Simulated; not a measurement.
Which starts lead to the lowest CaTb₂F₂ cell?

Method: DFT PBE, scalar-relativistic, plane waves, PAW, and for the lanthanide a 4f-in-core norm-conserving potential. Each cell gets a short relaxation within its symmetry: 690 eV, a coarse mesh through Γ, smearing of 0.2 eV, at most 16 steps to 0.08 eV/Å and 0.8 GPa. No spin polarisation. Energies are free energies per atom, good to about 0.1 eV/atom between metallic cells, end volumes are rough, and groups of ends are read at 0.1 Å.

The candidates are structure types from databases with the species swapped and random cells on Wyckoff sites, with guessed sizes.

| # | made from | sites | V start (Å³/atom) |
| --- | --- | --- | --- |
| 1 | EuIn2As2 cell (P6_3/mmc) | Ca 2a; Tb 4f; F 4f | 21.1 |
| 2 | random sites (P6mm) | Ca 1a; Tb 2b; F 2b | 21.5 |
| 3 | KCu2Se2 cell (Fmmm) | Ca 4b; Tb 8f; F 8i | 18.4 |
| 4 | Sr2ZnN2 cell (I4/mmm) | Ca 2a; Tb 4e; F 4e | 19.9 |
| 5 | CeMg2Si2 cell (P4/mmm) | Ca 1a; Tb 2e; F 2h | 21.9 |
| 6 | random sites (P4/mmm) | Ca 1a; Tb 2h; F 2e | 24.2 |
| 7 | random sites (I4/mmm) | Ca 4d; Tb 8h; F 8i | 24.3 |
| 8 | random sites (P4_2/mnm) | Ca 2b; Tb 4f; F 4d | 21.2 |
| 9 | Tm2GaNi2 cell (Immm) | Ca 2a; Tb 4j; F 4h | 20.1 |
| 10 | random sites (P-6m2) | Ca 1b; Tb 2i; F 2g | 23.6 |
| 11 | random sites (Cmmm) | Ca 4i; Tb 2a, 2d, 4f; F 8m | 20.1 |
| 12 | Ce2InRh2 cell (P4/mbm) | Ca 2a; Tb 4g; F 4h | 18.8 |
| 13 | CaAg2Ge2 cell (I4/mmm) | Ca 2a; Tb 4d; F 4e | 19.7 |
| 14 | CaCu2O2 cell (I4_1/amd) | Ca 4a; Tb 8d; F 8e | 19.8 |
| 15 | random sites (F-43m) | Ca 4c, 4d; Tb 16e; F 16e | 23.3 |
| 16 | LaSi2Ir2 cell (P4/nmm) | Ca 2c; Tb 2c, 2b; F 2c, 2a | 19.5 |
| 17 | random sites (P6/mmm) | Ca 1b; Tb 2c; F 2e | 23.2 |
| 18 | Lu2SeO2 cell (P-3m1) | Ca 1a; Tb 2d; F 2d | 16.9 |
| 19 | random sites (Cm) | Ca 2a; Tb 4b; F 4b | 24.2 |

Problem. Which candidates end lowest after the short relaxation, and how do the others rank?

Solution. The lowest end has space group I4_1/amd (No. 141) and 26.0 Å³/atom; only candidate 14 reaches it. The lowest start before relaxing, candidate 1, ends close behind. 5 other ends lie within 0.1 eV/atom of it, so the top isn't resolved yet.

```csv
#,E start (eV/atom),E end (eV/atom),end group,V end (Å³/atom),finished,same end as
14,0.50,0.00,I4_1/amd,26.0,yes,-
18,0.86,0.01,P-3m1,24.5,yes,-
10,1.02,0.03,P-6m2,25.4,yes,-
6,0.46,0.05,P4/mmm,23.8,yes,-
4,0.49,0.08,I4/mmm,21.9,yes,-
1,0.46,0.09,P6_3/mmc,26.9,yes,-
2,0.59,0.12,P6mm,28.8,yes,-
19,0.67,0.15,Fmmm,23.2,yes,-
9,0.70,0.17,Immm,22.7,yes,-
16,0.67,0.22,P4/nmm,24.0,stopped early,-
11,5.82,0.25,Cmmm,28.0,stopped early,-
7,8.10,0.27,I4/mmm,31.5,yes,-
5,0.76,0.39,P4/mmm,25.5,yes,-
3,1.04,0.42,I4/mmm,28.9,yes,-
13,0.78,0.42,I4/mmm,28.7,yes,3
12,1.45,0.47,P4/mbm,32.3,stopped early,-
8,0.76,0.70,P4_2/mnm,22.3,yes,-
15,2.14,0.78,F-43m,32.7,yes,-
17,1.79,1.04,P6/mmm,34.2,yes,-
```

Energies count from the lowest end; groups are read at 0.1 Å. Cells stopped early, at the step cap or the time limit, are upper bounds. Ends are matched loosely, so a merged end can be a slightly distorted copy, and ends listed apart can be strained forms of one structure.

The runs shown took about 110 CPU minutes on Arm Neoverse N1, a shared host. Some structure types and database cells were kept out of the candidates from the start, so a known form may be missing.

The lanthanide is trivalent by construction, without f bands, f moments or other valences.
